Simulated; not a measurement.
Question: LaSb (rock salt, space group No. 225) is relaxed with r²SCAN (plane waves, PAW). What lattice parameters of the conventional cell result?

Answer: a = 6.564 Å.

Question: Is it a metal or does it have a gap at this level?

Answer: No gap at this level.

Space group Fm-3m (rock salt). The workflow started from an entry of the Crystallography Open Database (COD). Whether it is the stable phase at ambient conditions was not checked. The r²SCAN relaxation kept the symmetry of its start; whether a distortion lowers the energy is not shown. A small band overlap can be real or an error of a semilocal functional. Scalar-relativistic: spin–orbit coupling is off unless named, which matters more the heavier the elements.

Potentials: the later of the program's two PAW sets.
